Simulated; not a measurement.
## CaNi$_{2}$: reading a single point

```xyz
6
Lattice="0.0000 3.6442 3.6442 3.6442 0.0000 3.6442 3.6442 3.6442 0.0000" Properties=species:S:1:pos:R:3 pbc="T T T"
Ni    4.5552    4.5552    4.5552
Ni    4.5552    2.7331    2.7331
Ni    2.7331    2.7331    4.5552
Ni    2.7331    4.5552    2.7331
Ca    0.0000    0.0000    0.0000
Ca    1.8221    1.8221    1.8221
```

Level: r2SCAN, no spin polarisation; 500 eV; 8×8×8 Γ-centred mesh; cold occupations (width 0.1398 eV); the program, fixed geometry.

Question: Give the Bader charges.

Answer: Bader charges in e: Ca +1.28, Ni -0.64. In the mean Ca gives up most and Ni takes most.

Question: Metal or insulator?

Answer: It is a metal, with about 5.3 states/eV a cell as the mean within 0.25 eV of the Fermi level, mostly Ni d (77 %).

Question: Is it stable against the elements?

Answer: -0.09 eV an atom against the elements' usual phases (free molecules for gases, crystals otherwise, with no correction for O₂ or N₂), so it is bound against them; other compounds may still compete. Relaxing would lower it.

Question: What do density and ELF say about some of the short contacts?

Answer: Ni–Ni at 2.58 Å: least valence density 0.28 e/Å³ and ELF 0.29 there. Ni–Ca at 3.02 Å: least valence density 0.12 e/Å³ and ELF 0.08 there. Ca–Ca at 3.16 Å: least valence density 0.06 e/Å³ and ELF 0.03 there. Both are smooth PAW fields, read partly inside the augmentation spheres.

Question: Is the cell too large or too small?

Answer: The pressure is -6.3 GPa (compression positive), so with the atoms held at these fractions the cell would first shrink.

Origin: a known structure type with other elements, at an estimated volume, so it need not be a known compound. Caveats: no spin polarisation, so a magnetic state may lie lower.

The run behind this (6 atoms in its input) needed 39 s (wall time) on one thread (processor not recorded). The program was a development build.
